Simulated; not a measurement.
## How the vibrations of Ti2O change with volume

Level of theory: DFT PBEsol, scalar-relativistic, plane waves, PAW. Settings: 420 eV plane-wave cutoff, Γ-centred 18×18×10 mesh, Fermi-Dirac smearing of 0.15 eV. No spin polarisation. Phonons by linear response, acoustic sum rule imposed.

The cell, relaxed at this level:
```
Ti O
1.0
     2.95332    0.00000    0.00000
    -1.47666    2.55765    0.00000
     0.00000    0.00000    4.72922
Ti O
2 1
Cartesian
  1.4767 0.8525 1.2395
  0.0000 1.7051 3.4897
  0.0000 0.0000 0.0000
```

In a metal, frequencies depend on the k mesh and the smearing, soft modes most. Spin polarisation was left out, and a magnetic state may lie lower. A semilocal functional can close a gap that the real compound has.

Cells at 0.98 and 1.02 times the equilibrium volume were relaxed in shape and atoms as far as symmetry leaves them free; γ = −d ln ν / d ln V, modes matched by rank.

Task: Give the optical frequencies at Γ (cm⁻¹) at the three volumes and the mode Grüneisen parameters.

Result:
| 0.98 V | V | 1.02 V | γ | degeneracy |
| --- | --- | --- | --- | --- |
| 166 | 159 | 152 | 2.16 | 2 |
| 310 | 298 | 286 | 2.00 | 1 |
| 459 | 444 | 429 | 1.72 | 2 |
| 522 | 504 | 486 | 1.74 | 1 |

Task: What pressures hold the two strained cells, and what bulk modulus follows?

Result: 4.11 GPa at 0.98 V and -3.69 GPa at 1.02 V, so B = −dP/d ln V ≈ 195 GPa.

Wall-clock times, where recorded: PBEsol cell relaxation (3 atoms), 27 s on 2 threads; PBEsol fixed-volume relaxation (2 runs, 3 atoms), 68 s to 1.7 min each on one thread; PBEsol phonon run (3 runs), 5.5 to 9.8 min each on one thread. They ran on various AMD EPYC, Arm Neoverse and Intel Xeon processors. This isn't a like-for-like benchmark. The hosts were shared with other jobs. The program was a development build.
